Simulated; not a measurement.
An input:

Input:
```yaml
crystal:
  lattice:
    - [4.9577, 0.0, 0.0]
    - [0.0, 4.9577, 0.0]
    - [0.0, 0.0, 3.3879]
  atoms:
    - { symbol: Pb, position: [0.0, 0.0, 0.0] }
    - { symbol: Pb, position: [0.5, 0.5, 0.5] }
    - { symbol: O, position: [0.3072, 0.3072, 0.0] }
    - { symbol: O, position: [0.1928, 0.8072, 0.5] }
    - { symbol: O, position: [0.6928, 0.6928, 0.0] }
    - { symbol: O, position: [0.8072, 0.1928, 0.5] }
kpoints:
  mp_grid: { grid: [5, 5, 7] }
basis: { xc_grid: 2 }
hamiltonian:
  xc: pbesol
  pseudopotentials: { kind: paw }
scf:
  occupations: { method: gaussian, width: 0.05 }
relax:
  f_tol: 0.02
  max_steps: 150
  cell: {}
output: { eigenvalues: true }
```

Task: How many symmetry operations and irreducible k-points will the run report?

Result: 16 operations, 24 of 175 k-points.

Task: With a cutoff of 420 eV, how many plane waves at Γ?

Result: 1623.

It took about 24 core-seconds (a rough figure) on shared server cores.

Space group P4_2/mnm (rutile). The run relaxes the cell with PBEsol under the symmetry of its start. Spin–orbit coupling is left out wherever it is not named.

Potentials: the later of the program's two PAW sets.

The program is a plane-wave DFT code.
